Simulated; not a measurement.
WN (NiAs type, P6_3/mmc), PBEsol (plane waves, PAW), all energies at zero smearing, with the estimated change up to a 700 eV cutoff added, with one set of potentials and settings (totals compare only within such a set). Cell of 4 atoms (2 W, 2 N): -21271.638 eV.

```csv
element,reference phase,E (eV/atom)
W,"Im-3m, 1 atoms in the cell",-10256.5620
N,"P2_13, 8 atoms in the cell",-378.4882
```

Formation energy per atom, worked out: (-21271.638 − 2×(-10256.5620) − 2×(-378.4882))/4 = -0.384 eV/atom (-37 kJ per mol of atoms), at 0 K, without zero-point energy or fitted corrections.

The start of the workflow was typed in or built on a structure type; neither database checked (COD, Materials Project) lists it. COD files the formula under space group No. 187, 225, so this cell is another polymorph or a model. Whether it is the stable phase at ambient conditions was not checked. The PBEsol relaxation kept the symmetry of its start; whether a distortion lowers the energy is not shown. The workflow began spin-polarised and lost its moments. The references are the lowest solids computed at this level, not always the standard phases (solids in place of the gases). Scalar-relativistic: spin–orbit coupling is off unless named, which matters more the heavier the elements.

Potentials: the later of the program's two PAW sets.
